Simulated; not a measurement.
MgSe (rock salt)

```yaml
crystal:
  lattice:
    - [0.00000, 5.50839, 5.50839]
    - [2.75420, 2.75420, 5.50839]
    - [2.75420, 2.75420, 0.00000]
  atoms:
    - { symbol: Se, position: [0.00000, 0.00000, 0.00000] }
    - { symbol: Se, position: [0.50000, 0.00000, 0.00000] }
    - { symbol: Mg, position: [0.00000, 0.50000, 0.50000] }
    - { symbol: Mg, position: [0.50000, 0.50000, 0.50000] }
```

A phonon eigenvector at X = (0.5, 0.5, 0.0) is frozen into this cell: atom i moves by Q times the vector below, so Q is the largest atomic displacement, in Å. The cell is held. (q is in reciprocal vectors of the primitive cell; the cell shown is doubled to hold the pattern.)

```json
[
 {"atom": "Se1", "x": "0.000", "y": "0.000", "z": "0.433"},
 {"atom": "Se2", "x": "0.000", "y": "0.000", "z": "-0.433"},
 {"atom": "Mg3", "x": "0.000", "y": "0.000", "z": "-1.000"},
 {"atom": "Mg4", "x": "0.000", "y": "0.000", "z": "1.000"}
]
```

Level of theory: PBE (plane waves to 420 eV, PAW, scalar-relativistic). k mesh 10×10×10 (Γ-centred), Fermi-Dirac smearing 0.05 eV. MgSe was relaxed with its symmetry unable to fall.

```tsv
Q (Å)	−dE/dQ from forces (eV/Å)
-0.180	2.808
-0.150	2.183
-0.120	1.645
-0.090	1.175
-0.060	0.756
-0.030	0.370
0.000	0.000
0.030	-0.370
0.060	-0.756
0.090	-1.175
0.120	-1.645
0.150	-2.183
0.180	-2.808
```

Question: What harmonic wavenumber does the curvature at Q = 0 give?

Answer: 206 cm⁻¹. E″ = 12.23 eV/Å², M = Σ mᵢ|uᵢ|² = 78.3 u, ν̃ = 521.5·√(|E″|/M).

(For displaced atoms, the force is minus the slope of the energy, and its curvature is a force constant, which sets phonon frequencies.)
